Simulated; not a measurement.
AlH3 and its competing phases

All numbers below come from DFT PBE, scalar-relativistic, plane waves, PAW. Settings: cutoff 420 eV, Γ-centred meshes spaced at most about 0.3 Å⁻¹ (2π included), Gaussian smearing. No spin polarisation.

Formation energies are uncorrected and refer to the elements' standard structures at the same level (H₂ as a molecule).

Temperature and zero-point effects are left out. With hydrogen, zero-point motion can shift formation energies by some tens of meV/atom.

The competitors are the elements and 1 reference phase of this chemical system (from databases or known types: AlH3), relaxed at the same level; other known phases may be missing.

The candidate was reached from: a relaxed cell, shaken at random and relaxed again.

```cif
data_structure
_symmetry_space_group_name_H-M 'P 1'
_symmetry_Int_Tables_number 1
_cell_length_a 5.2731
_cell_length_b 5.2731
_cell_length_c 5.2731
_cell_angle_alpha 90.000
_cell_angle_beta 90.000
_cell_angle_gamma 90.000
_cell_volume 146.62
loop_
_atom_site_label
_atom_site_type_symbol
_atom_site_fract_x
_atom_site_fract_y
_atom_site_fract_z
_atom_site_occupancy
Al1 Al 0.34625 0.65375 0.15375 1
Al2 Al 0.84625 0.84625 0.84625 1
Al3 Al 0.65375 0.15375 0.34625 1
Al4 Al 0.15375 0.34625 0.65375 1
H1 H 0.03765 0.75690 0.09802 1
H2 H 0.53765 0.74310 0.90198 1
H3 H 0.59802 0.46235 0.24310 1
H4 H 0.40198 0.96235 0.25690 1
H5 H 0.25690 0.40198 0.96235 1
H6 H 0.24310 0.59802 0.46235 1
H7 H 0.74310 0.90198 0.53765 1
H8 H 0.75690 0.09802 0.03765 1
H9 H 0.90198 0.53765 0.74310 1
H10 H 0.09802 0.03765 0.75690 1
H11 H 0.46235 0.24310 0.59802 1
H12 H 0.96235 0.25690 0.40198 1
```

**Question.** Where does it stand against these competitors?

**Answer.** Not the lowest form: another structure of the same formula lies lower. Its formation energy is 0.048 eV/atom. The lowest competing phase at this composition is this:

| phase | space group | source | share of atoms | ΔE_f (eV/atom) |
| --- | --- | --- | --- | --- |
| AlH3 | R-3c (No. 167) | Materials Project | 1.0000 | -0.003 |

The candidate lies 51 meV/atom above this phase (50 meV/atom from unrounded values). The candidate matches no cell in the subsets of the Crystallography Open Database and the Materials Project at hand. It is metastable at best. Checks: no imaginary mode at Γ (other wave vectors untested).
